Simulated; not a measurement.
A short materials screen. In a layered crystal C₃₃ measures how stiffly the sheets hold together, C₄₄ how easily they slide, and C₁₁/C₃₃ how unlike sound travels along and across them.

The reference row is graphite. Hexagonal and trigonal crystals, c along the stacking.

Methods, by column: C₁₁, C₃₃, C₄₄: r²SCAN with a dispersion term, elastic tensor; density: r²SCAN, relaxed cell. The D4 dispersion term is added in values of the rows SnS2, graphite, PbI2, MoSe2, TiS2, MoS2, TaS2, Sb2Te3.

Runs started from generated or typed cells of the structure named: SnS2; graphite; PbI2; MoSe2; TiS2; MoS2; TaS2. Of the phases: 1T-TaS2 is the undistorted cell, without its charge-density wave. Spin–orbit coupling is left out unless named.

```
crystal              C₁₁ (GPa)  C₃₃ (GPa)  C₄₄ (GPa)  density (g/cm³)
-------------------  ---------  ---------  ---------  ---------------
SnS2 (CdI2 type)           134       25.1       8.25             4.35
graphite, reference       1090       36.0       3.97             2.26
PbI2 (CdI2 type)          26.5       15.2       5.03             5.88
MoSe2 (P6₃/mmc)            182       42.3       13.8             6.76
TiS2 (CdI2 type)           156       35.6       11.6             3.18
MoS2 (P6₃/mmc)             230       44.1       14.0             4.88
TaS2 (CdI2 type)           173       39.1       12.1             6.88
Sb2Te3 (R-3m)             75.4       30.4       18.4             6.29
```

Definitions used: anisotropy = C₁₁/C₃₃; longitudinal speed in the plane = √(C₁₁/ρ); longitudinal speed along c = √(C₃₃/ρ); transverse speed along c = √(C₄₄/ρ).

Q: From the table, find anisotropy, in-plane speed, cross-plane speed and shear speed along c for SnS2.

A: 
1. anisotropy: 134/25.1 = 5.3
2. in-plane speed: √(134/4.35) = 5.6 km/s
3. cross-plane speed: √(25.1/4.35) = 2.4 km/s
4. shear speed along c: √(8.25/4.35) = 1.38 km/s

Q: Rank all rows by anisotropy, highest first.

A: The same steps for every row:

```tsv
crystal	C₁₁/C₃₃	in-plane speed (km/s)	cross-plane speed (km/s)	shear speed along c (km/s)
SnS2 (CdI2 type)	5.3	5.6	2.4	1.38
graphite, reference	30	22.0	4.0	1.33
PbI2 (CdI2 type)	1.7	2.1	1.6	0.92
MoSe2 (P6₃/mmc)	4.3	5.2	2.5	1.43
TiS2 (CdI2 type)	4.4	7.0	3.3	1.91
MoS2 (P6₃/mmc)	5.2	6.9	3.0	1.69
TaS2 (CdI2 type)	4.4	5.0	2.4	1.33
Sb2Te3 (R-3m)	2.5	3.5	2.2	1.71
```

Ranking by anisotropy, highest first: graphite (30 ± 3.7), SnS2 (5.3 ± 0.65) ≈ MoS2 (5.2 ± 0.64) ≈ TaS2 (4.4 ± 0.54) ≈ TiS2 (4.4 ± 0.54) ≈ MoSe2 (4.3 ± 0.53), Sb2Te3 (2.5 ± 0.31), PbI2 (1.7 ± 0.21). The ± follows from allowances picked for this note (C₁₁ 5 %, C₃₃ 5 %, 10 % for the model), carried to first order and added in quadrature; ≈ joins neighbours closer than their two ± added in quadrature.

Q: How does C₄₄ vary with C₃₃ across these crystals?

A: The usual expectation is that C₄₄ rises with C₃₃ (both come from the same contacts between layers). These rows show that weakly (rank correlation 0.45 over 8 rows); without Sb2Te3 it is 0.79.

C₃₃ and C₄₄ depend strongly on the dispersion correction. Where several phases of a formula are at hand, those over 0.1 eV/atom above the lowest were not drawn (by r²SCAN where it compared them, else by the largest value; a layered or molecular lowest phase counts only with a dispersion term); other phases could lie lower still. The rows are a sample and no shortlist: familiar crystals first, some related and some not, whatever their agreement with measurement; tables with many equal figures were not kept. Limits of the draw: C₄₄ over 0.3 GPa; no unfamiliar magnets, and cubic perovskites only if shown or known to be stable. As a rule kept out of such tables: 4f compounds, open-shell compounds run without a Hubbard term, cells found unstable in the tests at hand, cells close to a higher symmetry, and runs set to a pressure or over 12 % in volume from the crystal's fullest run.
